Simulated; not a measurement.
## Polymorphs of Ta₂Ru

These are results of DFT PBE, scalar-relativistic, plane waves, PAW, not measurements. All cells share a 420 eV cutoff and Γ-centred k meshes spaced at most about 0.3 Å⁻¹ (about 0.25 or finer for metals, 2π included). No spin polarisation.

The zero of energy is the elements' standard structures at the same level; no fitted shifts are applied.

These are static total energies at zero pressure. The comparison covers the computed candidates alone. For metals, differences of a few meV/atom aren't resolved. These runs have no spin–orbit coupling, which can matter for Ta.

Invented guesses were relaxed alike, and ends that match in structure were merged. ΔE counts from the first row. Coordination counts all near atoms (those within 1.25 times the shortest distance at each site; a plus sign parts nearer from farther groups). The ends were matched against large subsets of the Crystallography Open Database and the Materials Project, so a missing match doesn't prove that a structure is unreported.

```tsv
#	reached from	type and space group	atoms	Å³/atom	coordination	ΔE (meV/atom)	gap on mesh (eV)	in databases
1	TiSi2 type (Fddd)	Fddd (No. 70)	6	17.0	Ta 10, Ru 6+4	0	0.00	no match
2	Ta and Ru ordered on fcc sites	P-3m1 (No. 164)	3	17.2	Ta 12, Ru 6+6	101	0.00	no match
3	2H molybdenite type (P6_3/mmc)	2H molybdenite, P6_3/mmc (No. 194)	6	16.9	Ta 12, Ru 12	197	0.00	no match
4	Ta and Ru ordered on hcp sites	P-6m2 (No. 187)	6	16.9	Ta 12, Ru 12	205	0.00	no match
5	tetragonal zirconia type (P4_2/nmc), changed on relaxing	fluorite, Fm-3m (No. 225)	3	19.5	Ta 4+6, Ru 8	307	0.00	no match
6	cubic Laves (C15) type (Fd-3m)	cubic Laves (C15), Fd-3m (No. 227)	6	17.5	Ta 6+6, Ru 16	568	0.00	no match
```

The lowest: Space group Fddd (No. 70), orthorhombic, a = 5.510 Å, b = 8.192 Å, c = 9.032 Å. Ta has 3 Ru at 2.66–2.71 Å, 5 Ta at 2.77–3.01 Å, 2 Ru at 3.11 Å and 4 Ta at 3.35 Å; Ru has 6 Ta at 2.66–2.71 Å, 4 Ta at 3.11 Å and 4 Ru at 3.35 Å. Its energy over the elements is −0.11 eV/atom. It lies below the elements, which doesn't yet make it stable against other compounds or structures. An observed structure of this formula, if there is one, may be missing.

```
Ta Ru
1.0
     0.00000    4.09621    4.51606
     2.75480    0.00000    4.51606
     2.75480    4.09621    0.00000
Ta Ru
4 2
Direct
  0.07476 0.42524 0.07476
  0.42524 0.07476 0.42524
  0.17524 0.82476 0.17524
  0.82476 0.17524 0.82476
  0.75000 0.75000 0.75000
  0.50000 0.50000 0.50000
```

The second: Space group P-3m1 (No. 164), trigonal, a = 3.024 Å, c = 6.505 Å. Around Ta lie 3 Ru at 2.73 Å and 9 Ta at 2.90–3.02 Å; around Ru lie 6 Ta at 2.73 Å and 6 Ru at 3.02 Å. Counting all near atoms, the first has Ta 10, Ru 6+4 and the second has Ta 12, Ru 6+6. Shaken at random and relaxed again, row 2 came back. Cells without such a test can be saddle points.

```
Ta Ru
1.0
     3.02386    0.00000    0.00000
    -1.51193    2.61874    0.00000
     0.00000    0.00000    6.50525
Ta Ru
2 1
Direct
  0.33333 0.66667 0.67784
  0.66667 0.33333 0.32216
  0.00000 0.00000 0.00000
```

Some types were kept out of the candidates beforehand, so the set may lack a known form.
